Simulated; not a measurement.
Input:

Input:
```yaml
crystal:
  lattice:
    - [0.0, 2.9527873729, 2.9527873729]
    - [2.9527873729, 0.0, 2.9527873729]
    - [2.9527873729, 2.9527873729, 0.0]
  atoms:
    - { symbol: Sr, position: [0.0, 0.0, 0.0] }
kpoints:
  mp_grid: { grid: [12, 12, 12] }
basis: { xc_grid: 2 }
hamiltonian:
  xc: pbesol
  pseudopotentials: { kind: paw }
scf:
  occupations: { method: gaussian, width: 0.1 }
relax:
  f_tol: 0.002
  max_steps: 60
  cell: { stress_tol: 0.004 }
output: { eigenvalues: true }
```

Output (shortened):

```
Pseudopotential: Sr, paw, valence charge 10
Functional definition: PBEsol
Crystal: 1 atoms, lattice volume = 51.490 Å³
Basis set: ecut = 420 eV, 965 PW (Γ), exchange–correlation on 60×60×60 points (8 copies of the dense FFT grid, shifted against one another)
Bands: 9, of which v1, the nominal top of the filled ones, is band 5 counted from 1 (4 counted from 0)
Symmetry: 48 space group operations
Space group: Fm-3m (ITA 225), of the structure as read, at distance tolerance 3.7e-5 Å
k-points: 72 of 1728
SCF iter   1: F=—  HF=-3492.215611 eV  |F-HF|=—  |Δ(HF+E_count)|=         —  Δρ=1.37e-3  dr2=7.95e-4  ethr=1.77e-3  ⟨swp⟩=6.4  Hψ=5628  notcnv=0
preconditioner: auto → none
SCF iter   2: F=—  HF=-3492.216124 eV  |F-HF|=—  |Δ(HF+E_count)|=   5.12e-4  Δρ=6.81e-4  dr2=2.85e-4  ethr=7.95e-6  ⟨swp⟩=2.5  Hψ=1600  notcnv=0
SCF iter   3: F=—  HF=-3492.216123 eV  |F-HF|=—  |Δ(HF+E_count)|=   8.00e-7  Δρ=1.46e-4  dr2=1.33e-5  ethr=2.85e-6  ⟨swp⟩=1.3  Hψ=672  notcnv=0
SCF iter   4: F=—  HF=-3492.216119 eV  |F-HF|=—  |Δ(HF+E_count)|=   4.31e-6  Δρ=4.31e-5  dr2=5.87e-7  ethr=1.33e-7  ⟨swp⟩=2.6  Hψ=1006  notcnv=0
iter 5 did not close the SCF: its close was put off for the readings that it lacked (scf_convergence_deferred on its scf_iter line)
SCF iter   5: F=-3492.216119 eV  HF=-3492.216119 eV  |F-HF|=5.33e-9  |Δ(HF+E_count)|=   4.02e-8  Δρ=7.34e-6  dr2=1.07e-8  ethr=5.87e-9  ⟨swp⟩=2.8  Hψ=1023  notcnv=0
SCF iter   6: F=-3492.216119 eV  HF=-3492.216119 eV  |F-HF|=4.19e-10  |Δ(HF+E_count)|=   3.89e-9  Δρ=1.47e-6  dr2=7.02e-10  ethr=1.07e-10  ⟨swp⟩=3.5  Hψ=3360  notcnv=0
SCF 1 converged in 6 iterations: F = -3492.216119 eV  dr2 = 7.02e-10
relax step   1: F+E_penalty+E_count = -3492.21611854 eV  Δ(F+E_penalty+E_count) = +0.000e0 eV  max|allowed force component| = 0.000e0 eV/Å  Δτ_max = 0.0000 Å  P = +0.090 GPa  Ω = 51.490 Å³  (6 SCF iters, dr2 threshold 1.00e-7 eV, accepted)
Crystal: 1 atoms, lattice volume = 51.617 Å³
iter 1 solved again at ethr=6.26e-9 eV; its pass at ethr=3.10e-3 eV (dr2=6.26e-7 eV) is discarded
SCF iter   1: F=—  HF=-3492.216175 eV  |F-HF|=—  |Δ(HF+E_count)|=         —  Δρ=2.95e-5  dr2=5.00e-7  ethr=6.26e-9  ⟨swp⟩=3.0  Hψ=6230  notcnv=0
preconditioner: auto → none
SCF iter   2: F=—  HF=-3492.216175 eV  |F-HF|=—  |Δ(HF+E_count)|=   2.08e-7  Δρ=1.33e-5  dr2=1.09e-7  ethr=5.00e-9  ⟨swp⟩=1.0  Hψ=648  notcnv=0
SCF iter   3: F=-3492.216175 eV  HF=-3492.216175 eV  |F-HF|=1.43e-10  |Δ(HF+E_count)|=   1.22e-8  Δρ=1.32e-6  dr2=7.54e-10  ethr=2.04e-10  ⟨swp⟩=3.9  Hψ=2494  notcnv=0
SCF 2 converged in 3 iterations: F = -3492.216175 eV  dr2 = 7.54e-10
relax step   2: F+E_penalty+E_count = -3492.21617546 eV  Δ(F+E_penalty+E_count) = -5.692e-5 eV  max|allowed force component| = 0.000e0 eV/Å  Δτ_max = 0.0000 Å  P = +0.059 GPa  Ω = 51.617 Å³  energy of the carried Pulay correction = -1.862e-6 eV  (3 SCF iters, …
Crystal: 1 atoms, lattice volume = 51.855 Å³
iter 1 solved again at ethr=2.27e-8 eV; its pass at ethr=3.10e-3 eV (dr2=2.27e-6 eV) is discarded
SCF iter   1: F=—  HF=-3492.216216 eV  |F-HF|=—  |Δ(HF+E_count)|=         —  Δρ=5.57e-5  dr2=1.81e-6  ethr=2.27e-8  ⟨swp⟩=3.0  Hψ=6231  notcnv=0
preconditioner: auto → none
SCF iter   2: F=—  HF=-3492.216216 eV  |F-HF|=—  |Δ(HF+E_count)|=   2.61e-7  Δρ=2.53e-5  dr2=4.03e-7  ethr=1.81e-8  ⟨swp⟩=1.0  Hψ=648  notcnv=0
SCF iter   3: F=-3492.216216 eV  HF=-3492.216216 eV  |F-HF|=5.46e-10  |Δ(HF+E_count)|=   4.68e-8  Δρ=2.36e-6  dr2=2.45e-9  ethr=8.64e-11  ⟨swp⟩=4.6  Hψ=2738  notcnv=0
SCF 3 converged in 3 iterations: F = -3492.216216 eV  dr2 = 2.45e-9
relax step   3: F+E_penalty+E_count = -3492.21621595 eV  Δ(F+E_penalty+E_count) = -4.049e-5 eV  max|allowed force component| = 0.000e0 eV/Å  Δτ_max = 0.0000 Å  P = +0.001 GPa  Ω = 51.855 Å³  energy of the carried Pulay correction = -5.354e-6 eV  (3 SCF iters, …
Crystal: 1 atoms, lattice volume = 51.855 Å³
iter 1 solved again at ethr=1.08e-7 eV; its pass at ethr=3.10e-3 eV (dr2=1.08e-5 eV) is discarded
SCF iter   1: F=—  HF=-3492.216223 eV  |F-HF|=—  |Δ(HF+E_count)|=         —  Δρ=3.90e-6  dr2=2.43e-9  ethr=1.08e-7  ⟨swp⟩=4.6  Hψ=8160  notcnv=0
preconditioner: auto → none
SCF iter   2: F=—  HF=-3492.216222 eV  |F-HF|=—  |Δ(HF+E_count)|=   1.68e-6  Δρ=2.25e-6  dr2=6.84e-10  ethr=2.43e-11  ⟨swp⟩=2.6  Hψ=1112  notcnv=0
SCF iter   3: F=—  HF=-3492.216222 eV  |F-HF|=—  |Δ(HF+E_count)|=  2.15e-10  Δρ=3.30e-7  dr2=3.07e-11  ethr=6.84e-12  ⟨swp⟩=2.7  Hψ=896  notcnv=0
SCF iter   4: F=—  HF=-3492.216222 eV  |F-HF|=—  |Δ(HF+E_count)|=  1.18e-11  Δρ=6.18e-8  dr2=9.37e-13  ethr=3.07e-13 (applied; sched 1.00e-12)  ⟨swp⟩=2.6  Hψ=1006  notcnv=0
SCF iter   5: F=—  HF=-3492.216222 eV  |F-HF|=—  |Δ(HF+E_count)|=  2.73e-12  Δρ=3.67e-8  dr2=3.12e-13  ethr=1.00e-12  ⟨swp⟩=6.1  Hψ=3198  notcnv=0
SCF iter   6: F=-3492.216222 eV  HF=-3492.216222 eV  |F-HF|=0.00e0  |Δ(HF+E_count)|=    0.00e0  Δρ=1.08e-9  dr2=1.26e-16  ethr=1.00e-12  ⟨swp⟩=3.1  Hψ=2590  notcnv=0
SCF 4 converged in 6 iterations: F = -3492.216222 eV  dr2 = 1.26e-16
relax step   4: F+E_penalty+E_count = -3492.21622159 eV  Δ(F+E_penalty+E_count) = -5.647e-6 eV  max|allowed force component| = 0.000e0 eV/Å  Δτ_max = 0.0000 Å  P = +0.001 GPa  Ω = 51.855 Å³  stress off target by 6.41e-4 GPa  SCF on the basis re-selected at …
basis re-selected at this cell: Δ(F+E_penalty+E_count) = -5.647e-6 eV, ΔP = +0.000 GPa vs the last step
SCF converged after 6 iterations
Stability not checked: this state was not tested for a lower state beside it, because too few of the mixer's solves of this state at the end of the SCF gave a …
Free energy (F): -3492.216222 eV
Harris-Foulkes:  -3492.216222 eV  (|F-HF|=0.00e0)
Internal energy: -3492.210361 eV  (E = F + TS)
E sigma→0 (E₀):  -3492.213291 eV
Entropy (-TS):   -0.005861 eV (-5.861 meV/atom)
Fermi energy:    5.406499 eV
--- Per-component energies (eV) ---
  E_band       = -131.708215
  E_kinetic    = 241.790773
  E_local      = -755.909640  (includes V_loc(G=0)·N_el)
  E_nonlocal   = 204.326654
  E_hartree    = 189.297708
  E_xc         = -169.616030
  E_vxc        = -158.794586  (∫ρ·V_xc dr)
  E_paw        = -2644.580096  (= ΣΔE_a)
  E_vpaw       = -41.716830  (= ΣTr[D̂ρ^β])
  E_aug_tail   = -0.000001  (compensation charges beyond the density's cutoff)
  E_ewald      = -557.654075
  E_core_change = 0.134347  (= ΣΔE_core)
  E_smearing   = -0.005861  (= −TS)
  E_closure    = 0.000000  (closes the sum)
  Σ components = -3492.216222   (vs F -3492.216222, Δ=0.00e0)
  [band-id]    e_kinetic+e_local+e_nonlocal+2·e_hartree+e_vxc+e_vpaw+e_augmentation_tail = -131.708215   (vs E_band -131.708215, Δ=-5.81e-8)
--- Forces (eV/Å), atoms counted from 1 ---
  atom   1  Sr     0.00000000     0.00000000     0.00000000
  max |Σ_I F_I| component: 0.0 eV/Å
--- Stress (GPa, compression-positive) ---
        0.000641       0.000000       0.000000
        0.000000       0.000641       0.000000
        0.000000       0.000000       0.000641
  P = ⅓ Tr σ = 0.0006 GPa (0.006 kbar)
--- Band table (eV; the first three rows and the last of 72) ---
  k-point 0: bands = ["-31.0088", "-12.8978", "-12.8978", "-12.8978", "1.6489", "7.7976", "7.7976", "7.7976", "9.3705"]
  k-point 1: bands = ["-31.0075", "-12.9149", "-12.9001", "-12.9001", "1.7677", "7.6114", "7.8538", "7.8538", "9.2920"]
  k-point 2: bands = ["-31.0041", "-12.9609", "-12.9062", "-12.9062", "2.1113", "7.1763", "7.9634", "7.9634", "9.1796"]
  k-point 71: bands = ["-30.9839", "-13.0581", "-13.0581", "-12.9893", "5.4323", "6.0549", "6.0549", "7.7594", "10.8293"]
--- Relaxed structure (3 steps of the walk, 3 accepted, 1 SCFs on fresh bases) ---
  F+E_penalty+E_count = -3492.21622159 eV   max|allowed force component| = 0.000e0 eV/Å   (the final SCF, on the basis selected at the relaxed cell)
  cell:  # Å, volume = 51.8549 Å³
    - [0.0, 2.95973755834612, 2.95973755834612]
    - [2.95973755834612, 0.0, 2.95973755834612]
    - [2.95973755834612, 2.95973755834612, 0.0]
  atoms:
    - { symbol: Sr, position: [0.0, 0.0, 0.0] }
```

Cost: about 8 core-seconds (a rough figure) on shared cores.

The PBEsol relaxation kept the symmetry of its start. Scalar-relativistic: spin–orbit coupling is off unless named, which matters more the heavier the elements.

Potentials: the later of the program's two PAW sets.

The program is a plane-wave DFT code.
